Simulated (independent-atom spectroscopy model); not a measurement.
# ScCu₄Sn: ion backscattering

Material: ScCu₄Sn, density 7.738 g/cm³ (from a DFT-relaxed cell). Calculated for a thin film: kinematic factor at the mean atomic weight, Rutherford cross section in the laboratory frame with L'Ecuyer screening, area = atoms × cross section. Energy loss, isotope splitting and nuclear resonances are left out, resolution is ideal, and atoms about as light as the ion give no peak.

Input settings:

```yaml
task: "rbs"
elements: ["Sc", "Cu", "Sn"]
counts: [1, 4, 1]
density: 7.738   # g/cm^3
ion: "He"
ion_energy: 2.0   # MeV
scattering_angle: 120   # deg
```

Conditions: 2 MeV ⁴He ions, scattering angle 120°.

| energy (keV) | assignment | relative intensity | kinematic factor | cross section (b/sr) |
| --- | --- | --- | --- | --- |
| 1530 | Sc | 13.1 | 0.7650 | 1.00 |
| 1655 | Cu | 100.0 | 0.8276 | 1.92 |
| 1808 | Sn | 74.2 | 0.9038 | 5.70 |
